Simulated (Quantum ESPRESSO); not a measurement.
```
CELL_PARAMETERS angstrom
      1.80144     1.04006     7.68718
     -1.80144     1.04006     7.68718
      0.00000    -2.08012     7.68718
ATOMIC_POSITIONS crystal
  S  0.23337 0.23337 0.23337
  S  0.76663 0.76663 0.76663
  Ga 0.94700 0.94700 0.94700
  Ga 0.05300 0.05300 0.05300
```

Cell and atoms were relaxed with PBE+D3(BJ) from Materials Project entry mp-9889, within its symmetry.

Q: What does PBE (Quantum ESPRESSO, PseudoDojo norm-conserving, 80 Ry, no spin-orbit coupling) give for the electronic structure near the Fermi level?

A: The PBE gap is direct, 1.48 eV at Z. Spin-orbit splittings are left out.

This is not the ordinary phase of the substance; no match was found in the copy of COD used, and its stability was not checked.
